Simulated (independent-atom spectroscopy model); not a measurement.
Simulated: specular X-ray reflectivity by Parratt recursion with Névot-Croce roughness and Henke factors; no beam divergence or background; θ is the grazing angle of incidence, not 2θ. Photon energy 6930.3 eV (λ = 1.7890 Å).

Question: A film of ZrO₂ lies on SiC (density 3.21 g/cm³, roughness 0.66 nm). What thickness, density and surface roughness give this curve?

```
θ (°)  log₁₀ R
 0.07    -0.01
 0.09    -0.01
 0.11    -0.02
 0.13    -0.02
 0.15    -0.02
 0.17    -0.03
 0.19    -0.03
 0.21    -0.03
 0.23    -0.04
 0.25    -0.05
 0.27    -0.05
 0.29    -0.07
 0.31    -0.08
 0.33    -0.11
 0.35    -0.19
 0.37    -0.52
 0.39    -0.70
 0.41    -1.01
 0.43    -0.98
 0.45    -1.35
 0.47    -1.34
 0.49    -1.34
 0.51    -1.68
 0.53    -1.72
 0.55    -1.60
 0.57    -1.81
 0.59    -2.09
 0.61    -1.94
 0.63    -1.91
 0.65    -2.16
 0.67    -2.36
 0.69    -2.18
 0.71    -2.16
 0.73    -2.41
 0.75    -2.60
 0.77    -2.42
 0.79    -2.38
 0.81    -2.59
 0.83    -2.82
 0.85    -2.67
 0.87    -2.58
 0.89    -2.73
 0.91    -2.99
 0.93    -2.92
 0.95    -2.77
 0.97    -2.85
 0.99    -3.11
 1.01    -3.17
 1.03    -2.99
 1.05    -2.97
```

Answer: The curve was made with thickness 54.9 nm, density 4.95 g/cm³ and roughness 0.37 nm. In a fit the fringe spacing fixes the thickness, the fringe contrast, and the critical angle where the film's is the higher one, the density, and the decay at high angle the roughness. Three successive clear minima on this grid, from 0.83° to 1.01°, give λ/(2Δsin θ) ≈ 57 nm without a refraction correction.
